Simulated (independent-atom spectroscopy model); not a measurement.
**X-ray reflectivity of SnO₂ / CuO / WSe₂ / Si**

Simulated: specular X-ray reflectivity by Parratt recursion with Névot-Croce roughness and Henke factors; no beam divergence or background; θ is the grazing angle of incidence, not 2θ. Photon energy 17479.3 eV; layers from the top.

```
layer  density (g/cm³)  thickness (nm)  roughness of its top (nm)
 SnO₂             6.23             6.7                          1
  CuO             6.23            26.3                       0.23
 WSe₂             8.01            46.6                       0.46
   Si             2.33       substrate                       0.83
```

(θ (°), log₁₀ R): (0.060, -0.01), (0.070, -0.01), (0.080, -0.01), (0.090, -0.01), (0.100, -0.02), (0.110, -0.02), (0.120, -0.03), (0.130, -0.03), (0.140, -0.04), (0.150, -0.06), (0.160, -0.16), (0.170, -0.79), (0.180, -0.85), (0.190, -1.46), (0.200, -1.31), (0.210, -1.64), (0.220, -1.72), (0.230, -2.12), (0.240, -1.90), (0.250, -1.89), (0.260, -2.18), (0.270, -2.30), (0.280, -2.53), (0.290, -2.15), (0.300, -2.28), (0.310, -2.60), (0.320, -2.56), (0.330, -2.95), (0.340, -2.45), (0.350, -3.08), (0.360, -2.55), (0.370, -3.37), (0.380, -3.02), (0.390, -3.30), (0.400, -3.16), (0.410, -2.95), (0.420, -4.18), (0.430, -3.35), (0.440, -4.73), (0.450, -3.45)

The reflectivity stays below one half from 0.17° on. Away from its ends the grid shows 10 minima deeper than 0.02 in log₁₀ R, and log₁₀ R is -3.5 at 0.45°. Above the critical angle this step would barely resolve the fastest fringes.
